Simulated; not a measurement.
fluorite-structured RaF2

Method: PBE with spin–orbit coupling; two-component spinors; PAW, 600 eV, Γ-centred 6×6×6 mesh, 0.05 eV Gaussian smearing. The datasets are the program's generated set soft_2.

```
CELL_PARAMETERS angstrom
0.00000 3.21934 3.21934
3.21934 0.00000 3.21934
3.21934 3.21934 0.00000
ATOMIC_POSITIONS crystal
Ra 0.00000 0.00000 0.00000
F 0.25000 0.25000 0.25000
F 0.75000 0.75000 0.75000
```

The start was a prototype's sites filled with these elements; the Crystallography Open Database holds the compound in this structure.

The run above is the reference. The same cell was run again with other input settings; several of them aren't fit for production, so the rows show the settings' effect and aren't properties of the material.

| keys changed | outcome | ΔE (meV/atom) | P (GPa) | gap on the mesh (eV) | cell moment (μB) | largest force component (eV/Å) | SCF iterations | rough core-seconds | new warnings |
| --- | --- | --- | --- | --- | --- | --- | --- | --- | --- |
| none (reference) | converged | 0.0 | 0.0 | 5.81 | 0.00 (no moment typed) | 0.000 | – | – | – |
| kpoints.mp_grid.shift: [0.5, 0.5, 0.5]; crystal.symmetry: {"detect": false} | converged | 0.0 | 0.0 | 5.99 | 0.00 (no moment typed) | 0.000 | 9 | 240 | – |
| scf.mixing.preconditioner: "none" | converged | 0.0 | 0.0 | 5.81 | 0.00 (no moment typed) | 0.000 | 9 | 14 | – |
| basis.ecutrho_ratio: 5 → 6; basis.xc_grid: 1 | converged | 0.0 | 0.0 | 5.81 | 0.00 (no moment typed) | 0.000 | 9 | 25 | – |

These changes also left energy (to 0.1 meV/atom), pressure, gap, moment and forces as in the reference: scf.occupations.width: 0.05 → null; scf.occupations.method: "gaussian" → "tetrahedron" | scf.occupations.width: 0.05 → 0.025; scf.occupations.method: "gaussian" → "cold"; scf.n_extra_bands: 4 | scf.n_extra_bands: 32; scf.occupations.width: 0.05 → null; scf.occupations.method: "gaussian" → "tetrahedron_uncorrected" | scf.eigensolver.kind: "davidson" | scf.mixing.preconditioner: "none".

ΔE is the energy with the smearing extrapolated to zero. It is left out where the change alters the Hamiltonian or the spin treatment. The varied runs start from atomic densities (corrected by the program's trained start where that serves), with the default search for lower states unless a row changes it.

What happens with these changes: basis.ecutrho_ratio: 5 → 9; basis.ecutwfc: 600 → "600 eV"; kpoints.mp_grid.grid: [6, 6, 6] → [3, 3, 3]?

outcome converged, ΔE (meV/atom) 0.2, P (GPa) 0.0, gap on the mesh (eV) 5.81, cell moment (μB) 0.00 (no moment typed), largest force component (eV/Å) 0.000, SCF iterations 9, rough core-seconds 13.

Changing scf.mixing.preconditioner only steers the path to self-consistency, so the energy stays within 0.5 meV/atom.

Changing scf.eigensolver.kind only steers the path to self-consistency, so the energy stays within 0.5 meV/atom.

Of the reference: Kohn–Sham gaps of semilocal functionals lie under measured ones, often by a third or more.

Hardware used for the timed runs behind this: 4 threads of Arm Neoverse V2. The hosts were shared with other jobs. The program was a development build.
